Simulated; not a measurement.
Theory: DFT PBE, scalar-relativistic, plane waves, PAW, and for the lanthanide a 4f-in-core norm-conserving potential. All cells share a 690 eV cutoff and Γ-centred k meshes spaced at most about 0.3 Å⁻¹ (about 0.25 or finer for metals, 2π included). No spin polarisation in the final relaxations.

Temperature and zero-point effects are left out. All come from trial cells, and lower structures may exist.

Question: Order these relaxed structures of Tm₃Ru by energy, lowest first, with the energy over the lowest of them.
A.

```
Tm Ru
1.0
     5.71397    0.00000    0.00000
     0.00000    5.71397    0.00000
     0.00000    0.00000    5.71397
Tm Ru
6 2
Direct
  0.25000 0.00000 0.50000
  0.50000 0.75000 0.00000
  0.75000 0.00000 0.50000
  0.50000 0.25000 0.00000
  0.00000 0.50000 0.75000
  0.00000 0.50000 0.25000
  0.00000 0.00000 0.00000
  0.50000 0.50000 0.50000
```

B.

```
Tm Ru
1.0
     0.00000    3.58331    3.58331
     3.58331    0.00000    3.58331
     3.58331    3.58331    0.00000
Tm Ru
3 1
Direct
  0.00000 0.00000 0.00000
  0.25000 0.25000 0.25000
  0.75000 0.75000 0.75000
  0.50000 0.50000 0.50000
```

Answer: B (0 meV/atom), A (102 meV/atom). Forms: B BiF3 (D0_3) type, Fm-3m; A A15 type, Pm-3n. Counting all near atoms (those within 1.25 times the shortest distance at each site; a plus sign parts nearer from farther groups): B has Tm 8+6, Ru 8+6; A has Tm 2+12, Ru 12.

Cells relaxed within their symmetry can be saddle points. Some types were kept out of the candidates beforehand, so the set may lack a known form.

The lanthanide is trivalent by construction, without f bands, f moments or other valences.

Time and hardware: of two of the runs behind this (PBE cell relaxation; inputs of 4 to 8 atoms), the shorter took 77 s of wall time and the longer 3.8 min, on one thread of Arm Neoverse V1. Launch command: `dft run input.yaml --threads 1 --pin off --max-ram 2560MiB --backend cpu --events-out ev --progress --plain --runs-dir out`. The hosts were shared, so the times are rough. The program was a development build.
